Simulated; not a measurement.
Input file of a DFT run on CmBi with the program:

```yaml
crystal:
  lattice:
    - [0.0, 3.2667106961, 3.2667106961]
    - [3.2667106961, 0.0, 3.2667106961]
    - [3.2667106961, 3.2667106961, 0.0]
  atoms:
    - { symbol: Cm, position: [0.5, 0.5, 0.5], spin: 7.0 }
    - { symbol: Bi, position: [0.0, 0.0, 0.0] }
basis:
  ecutwfc: 420
  ecutrho_ratio: 4
kpoints:
  mp_grid: { grid: [4, 4, 4] }
hamiltonian:
  xc: pbe
  hubbard: { sites: [{ species: Cm, l: f, u_eff: 2.0 }] }
scf:
  occupations: { method: gaussian, width: 0.05 }
output:
  forces: true
  stress: true
  eigenvalues: true
  populations: true
  hubbard: { sites: [{ species: Cm, l: f }] }
magnetization:
  spin_polarized: true
```

Launched as:
```sh
dft run input.yaml --threads 4 --pin off --max-ram 8192MiB --backend cpu --events-out ev --progress --plain --runs-dir out
```

The compound is reported in the structure type of the start.

Problem. What will the run give?

Solution. Pressure -1.1 GPa, gap on the mesh zero (metallic), site spin moments Cm 6.90; Bi -0.09 μB (PBE+U, scalar-relativistic).

Problem. About how long does the run take on 4 threads of Intel(R) Xeon(R) 6975P-C (Granite Rapids), with other jobs on the host, and how much memory does it need?

Solution. About 3 s, with a peak of 0.48 GiB.

The output:

```
Bi: projections on atomic orbitals take those of the free atom [Xe 4f14] 5d10 6s2 6p3, of charge +0.00 (hamiltonian.pseudopotentials.projection_atoms); the dataset's partial waves leave at most 4.7e-5 of an orbital's norm unspanned inside its sphere
Pseudopotentials: kind: paw
Pseudopotential: Cm, paw, valence charge 18, recommended cutoff 420 eV (normal), Cm.paw
Pseudopotential: Bi, paw, valence charge 15, recommended cutoff 420 eV (normal), Bi.paw
Crystal: 2 atoms, lattice volume = 69.721 Å³
Basis set: ecut = 420 eV, 1363 PW (Γ), exchange–correlation on 64×64×64 points (8 copies of the dense FFT grid, shifted against one another)
Bands: 24, of which v1, the nominal top of the filled ones, is band 17 counted from 1 (16 counted from 0)
Symmetry: 48 space group operations
Space group: Fm-3m (ITA 225), of the structure as read, at distance tolerance 4.1e-5 Å
Magnetic group: BNS 225.116 (UNI 1618), of the structure as read, at distance tolerance 4.1e-5 Å
k-points: 8 of 64
Initial density: superposition of atomic densities (chi_scale 0.1, normalization cell)
Starting moments: Σ|m| = 7 μB on 1 of 2 sites
Initial wavefunctions: pseudopotential atomic-orbital guess
Functional: x = pbe(κ = 0.804, μ = 0.21951), c = pbe(β = 0.06672)
iter 1 solved again at ethr=2.02e-3 eV; its pass at ethr=3.10e-3 eV (dr2=6.65e-1 eV) is discarded
```

```
SCF iter   1: F=—  HF=-28592.193270 eV  |F-HF|=—  |Δ(HF+E_count)|=         —  Δρ=1.53e-2 (↑1.09e-2 ↓1.53e-2)  dr2=6.63e-1  dr2_m=2.77e-2  M=7.000 μB ∫|m|=7.149 μB
Mixer restart at iter 1: flushing history
SCF iter   2: F=—  HF=-28592.067947 eV  |F-HF|=—  |Δ(HF+E_count)|=   1.25e-1  Δρ=8.69e-3 (↑8.60e-3 ↓8.69e-3)  dr2=1.37e-1  dr2_m=1.83e-2  M=7.000 μB ∫|m|=7.163 μB
SCF iter   3: F=—  HF=-28592.063750 eV  |F-HF|=—  |Δ(HF+E_count)|=   4.20e-3  Δρ=3.54e-3 (↑2.78e-3 ↓3.54e-3)  dr2=1.54e-2  dr2_m=2.05e-3  M=7.003 μB ∫|m|=7.181 μB
SCF iter   4: F=—  HF=-28592.069740 eV  |F-HF|=—  |Δ(HF+E_count)|=   5.99e-3  Δρ=9.15e-4 (↑9.15e-4 ↓8.52e-4)  dr2=9.22e-4  dr2_m=1.05e-4  M=7.003 μB ∫|m|=7.192 μB
SCF iter   5: F=—  HF=-28592.071005 eV  |F-HF|=—  |Δ(HF+E_count)|=         —  Δρ=1.93e-4 (↑1.93e-4 ↓1.79e-4)  dr2=2.90e-5  dr2_m=1.59e-5  M=7.002 μB ∫|m|=7.197 μB
Mixer restart at iter 5: flushing history
SCF iter   6: F=—  HF=-28592.071081 eV  |F-HF|=—  |Δ(HF+E_count)|=   7.64e-5  Δρ=1.24e-4 (↑6.09e-5 ↓1.24e-4)  dr2=7.27e-6  dr2_m=4.17e-6  M=7.001 μB ∫|m|=7.197 μB
SCF iter   7: F=—  HF=-28592.071116 eV  |F-HF|=—  |Δ(HF+E_count)|=   3.43e-5  Δρ=7.16e-5 (↑4.91e-5 ↓7.16e-5)  dr2=1.42e-6  dr2_m=2.12e-6  M=7.001 μB ∫|m|=7.198 μB
SCF iter   8: F=—  HF=-28592.071133 eV  |F-HF|=—  |Δ(HF+E_count)|=   1.71e-5  Δρ=2.89e-5 (↑2.89e-5 ↓8.51e-6)  dr2=1.24e-6  dr2_m=9.21e-8  M=7.001 μB ∫|m|=7.198 μB
SCF iter   9: F=—  HF=-28592.071133 eV  |F-HF|=—  |Δ(HF+E_count)|=   2.73e-7  Δρ=9.87e-6 (↑5.07e-6 ↓9.87e-6)  dr2=1.89e-7  dr2_m=9.74e-9  M=7.001 μB ∫|m|=7.198 μB
SCF iter  10: F=-28592.071133 eV  HF=-28592.071133 eV  |F-HF|=1.42e-8  |Δ(HF+E_count)|=   5.99e-9  Δρ=3.43e-6 (↑1.99e-6 ↓3.43e-6)  dr2=1.98e-8  dr2_m=1.55e-9  M=7.001 μB ∫|m|=7.198 μB
```

```
SCF 1 converged in 10 iterations: F = -28592.071133 eV  dr2 = 1.98e-8
the search or the solves at the SCF's close seem to have found levels that the self-consistency loop had missed (the run counts 1). By its estimate they hold under 1e-12 electrons; where the run keeps them, the occupations were computed again with them
SCF converged after 10 iterations
Magnetization: 7.0010 μB (20.0005 up, 12.9995 down)
Absolute magnetization: 7.2008 μB (∫|ρ↑−ρ↓|, with the PAW one-centre terms)
Per-site moments (μB) at R_I (Å): [(6.89579, 1.34752), (-0.08607, 1.34752)]
Free energy (F): -28592.071133 eV
E sigma→0 (E₀):  -28592.071084 eV
Entropy (-TS):   -0.000097 eV (-0.049 meV/atom)
Fermi energy:    11.393927 eV
--- Forces (eV/Å), atoms counted from 1 ---
  atom   1  Cm     0.00000000     0.00000000     0.00000000
  atom   2  Bi     0.00000000     0.00000000     0.00000000
--- Stress (GPa, compression-positive) ---
       -1.123690       0.000000       0.000000
        0.000000      -1.123690       0.000000
        0.000000       0.000000      -1.123690
  P = ⅓ Tr σ = -1.1237 GPa (-11.237 kbar)
--- Löwdin populations: 2 sites ---
  site symbol       q [e]    m [muB]
     0     Cm     17.6099     7.1525
     1     Bi     15.3505    -0.1582
--- Occupation matrices: 1 shell (run DFT+U table (all-electron-ortho-atomic); ε = 1.55e-3) ---
  Cm0 f_5F up     Tr n = 6.9897  λ = 0.998 0.998 0.998 0.999 0.999 0.999 1.000
  Cm0 f_5F dn     Tr n = 0.1368  λ = 0.001 0.012 0.012 0.012 0.034 0.034 0.034
```

Absolute energies hang on the potentials; compare differences alone.

No spin–orbit coupling, a notable omission for heavy elements. Site moments are of spin, integrated over atomic spheres. No antiparallel order was tried. The k-mesh is coarse, so small energy differences aren't converged.
